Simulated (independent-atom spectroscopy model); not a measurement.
X-ray reflectivity of NbN / Al₂O₃

Simulated: specular X-ray reflectivity by Parratt recursion with Névot-Croce roughness and Henke factors; no beam divergence or background; θ is the grazing angle of incidence, not 2θ. Photon energy 8047.8 eV; layers from the top.

```
layer  density (g/cm³)  thickness (nm)  roughness of its top (nm)
  NbN             7.97            2.55                        0.8
Al₂O₃             3.95       substrate                       0.15
```

```csv
θ (°),log₁₀ R
0.1,-0.01
0.15,-0.02
0.2,-0.03
0.25,-0.05
0.3,-0.42
0.35,-0.85
0.4,-1.10
0.45,-1.29
0.5,-1.46
0.55,-1.61
0.6,-1.75
0.65,-1.88
0.7,-2.01
0.75,-2.13
0.8,-2.26
0.85,-2.39
0.9,-2.51
0.95,-2.64
1,-2.78
1.05,-2.91
1.1,-3.05
1.15,-3.20
1.2,-3.35
1.25,-3.50
1.3,-3.66
1.35,-3.83
1.4,-4.00
1.45,-4.18
1.5,-4.35
1.55,-4.52
1.6,-4.67
1.65,-4.78
1.7,-4.85
1.75,-4.89
1.8,-4.91
1.85,-4.91
1.9,-4.91
1.95,-4.91
2,-4.91
2.05,-4.92
2.1,-4.94
2.15,-4.96
2.2,-4.98
2.25,-5.01
2.3,-5.04
2.35,-5.08
2.4,-5.12
2.45,-5.16
2.5,-5.20
2.55,-5.24
2.6,-5.29
2.65,-5.33
2.7,-5.37
2.75,-5.41
2.8,-5.46
2.85,-5.50
2.9,-5.53
2.95,-5.57
3,-5.61
3.05,-5.65
```

The reflectivity stays below one half from 0.3° on. Away from its ends the grid shows no minima deeper than 0.02 in log₁₀ R, and log₁₀ R is -5.6 at 3.05°.
